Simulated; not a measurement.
A starting guess for SiGeO₃:

```yaml
crystal:
  lattice:
    - [3.62680, 0.00000, 0.00000]
    - [0.00000, 3.62680, 0.00000]
    - [0.00000, 0.00000, 4.00660]
  atoms:
    - { symbol: Si, position: [0.50000, 0.50000, 0.58251] }
    - { symbol: Ge, position: [0.00000, 0.00000, 0.12359] }
    - { symbol: O, position: [0.00000, 0.50000, 0.49416] }
    - { symbol: O, position: [0.50000, 0.00000, 0.49416] }
    - { symbol: O, position: [0.50000, 0.50000, 0.99578] }
```

Question: What pressure and largest force component does r²SCAN+D4 (plane waves, PAW) find here?

Answer: -17.4 GPa and 0.97 eV/Å.

Question: Cell and atoms are relaxed under the start's symmetry. What changes?

Answer: The volume shrinks by 2.9 % and the energy changes by -101 meV/atom; space group P4mm. Structure at the end of this first relaxation, on a coarse k-mesh:
```yaml
crystal:
  lattice:
    - [3.40862, 0.00000, 0.00000]
    - [0.00000, 3.40862, 0.00000]
    - [0.00000, 0.00000, 4.40271]
  atoms:
    - { symbol: Si, position: [0.50000, 0.50000, 0.60392] }
    - { symbol: Ge, position: [0.00000, 0.00000, 0.15263] }
    - { symbol: O, position: [0.00000, 0.50000, 0.48272] }
    - { symbol: O, position: [0.50000, 0.00000, 0.48272] }
    - { symbol: O, position: [0.50000, 0.50000, 0.96822] }
```

The start of the workflow was typed in or built on a structure type; neither database checked (COD, Materials Project) lists it. Whether it is the stable phase at ambient conditions was not checked. The r²SCAN+D4 relaxation kept the symmetry of its start; its stability against distortions is not shown here.

Potentials: the later of the program's two PAW sets.
